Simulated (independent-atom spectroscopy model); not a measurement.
## PrRh: calculated X-ray and electron spectroscopy data

Density 8.704 g/cm³ (from a DFT-relaxed cell); formula mass 244 g/mol; mass fractions Pr 57.8 %, Rh 42.2 %.

**Photoelectron survey.** Peak areas are calculated for a homogeneous solid (computed cross sections, dipole angular factors, TPP-2M paths, tabulated binding energies of the elements, no chemical shifts). The TPP-2M gap parameter is set to 0, which shortens the paths if the solid is an insulator. At this photon energy non-dipole terms are ignored and TPP-2M is extrapolated. Listed are full shells bound by more than 14 eV, with kinetic energy above 150 eV and area above 1 % of the strongest (a doublet is listed only if both partners pass the cuts on binding and kinetic energy, and then whole if its stronger partner passes 1 %); Auger lines and the 2s levels of N, O and F are left out, and shallow levels are bands in real solids.

Conditions: photon energy 2984.3 eV, 54.7° between source and analyser.

| binding energy (eV) | assignment | relative intensity |
| --- | --- | --- |
| 22.3 | Pr 5p | 5.4 |
| 37.4 | Pr 5s | 2.0 |
| 47.3 | Rh 4p3/2 | 7.7 |
| 50.5 | Rh 4p1/2 | 4.2 |
| 81.4 | Rh 4s | 4.6 |
| 115.1 | Pr 4d | 35.5 |
| 217.6 | Pr 4p3/2 | 23.8 |
| 236.3 | Pr 4p1/2 | 12.4 |
| 304.5 | Pr 4s | 10.7 |
| 307.2 | Rh 3d5/2 | 25.0 |
| 311.9 | Rh 3d3/2 | 17.5 |
| 496.5 | Rh 3p3/2 | 43.8 |
| 521.3 | Rh 3p1/2 | 23.1 |
| 628.1 | Rh 3s | 20.6 |
| 928.8 | Pr 3d5/2 | 100.0 |
| 948.3 | Pr 3d3/2 | 70.2 |
| 1242.0 | Pr 3p3/2 | 78.1 |
| 1337.0 | Pr 3p1/2 | 38.0 |
| 1511.0 | Pr 3s | 26.0 |

**X-ray optical constants.** Calculated from Henke scattering factors for independent atoms, n = 1 − δ + iβ; rough below about 100 eV and near edges. The attenuation length counts photoabsorption alone, and no critical angle is given where β exceeds 0.3 δ.

| hν (eV) | δ | β | attenuation length (μm) | critical angle (°) |
| --- | --- | --- | --- | --- |
| 91.84 | 4.964e-02 | 1.474e-02 | 0.0729 | 18.1 |
| 226 | 1.128e-02 | 2.525e-03 | 0.173 | 8.61 |
| 260 | 7.880e-03 | 2.190e-03 | 0.173 | 7.19 |
| 2230 | 2.728e-04 | 6.301e-05 | 0.702 | 1.34 |
| 4510.8 | 7.052e-05 | 1.108e-05 | 1.97 | 0.680 |
| 6930.3 | 3.001e-05 | 5.501e-06 | 2.59 | 0.444 |
| 12398.4 | 9.989e-06 | 6.725e-07 | 11.8 | 0.256 |
| 17479.3 | 4.986e-06 | 1.862e-07 | 30.3 | 0.181 |
| 22162.9 | 3.048e-06 | 7.598e-08 | 58.6 | 0.141 |
| 26400 | 2.174e-06 | 9.328e-08 | 40.1 | 0.119 |

The total electron density is 2.24 per Å³.

**Electron-excited X-ray lines.** Simulated for a thin foil from relativistic binary-encounter-Bethe cross sections with tabulated yields, Coster-Kronig feeding and branching; no absorption or detector response. Only a fixed set of main lines is modelled (Kα, Kβ; from Sc Lℓ, Lη, Lα, Lβ1-4,6,15, Lγ1-3; from Gd Mα and Mβ, which are rough), and Siegbahn partners within 80 eV are merged at their weighted mean. Lines under 0.5 % are left out.

Conditions: 80 keV beam, spectrum up to 20 keV.

Peaks as energy (keV) (assignment, relative intensity): 2.377 (Rh Lℓ, 3.7), 2.519 (Rh Lη, 1.1), 2.696 (Rh Lα1,2, 100.0), 2.834 (Rh Lβ1, 36.2), 2.906 (Rh Lβ3,4, 8.4), 2.923 (Rh Lβ6, 0.69), 3.001 (Rh Lβ2,15, 6.7), 3.144 (Rh Lγ1, 2.5), 3.364 (Rh Lγ2,3, 1.4), 4.453 (Pr Lℓ, 3.3), 4.929 (Pr Lη, 0.99), 5.031 (Pr Lα1,2, 82.6), 5.489 (Pr Lβ1, 36.1), 5.497 (Pr Lβ4, 5.4), 5.593 (Pr Lβ3, 8.2), 5.660 (Pr Lβ6, 0.75), 5.851 (Pr Lβ2,15, 13.5), 6.327 (Pr Lγ1, 6.1), 6.610 (Pr Lγ2,3, 3.2).
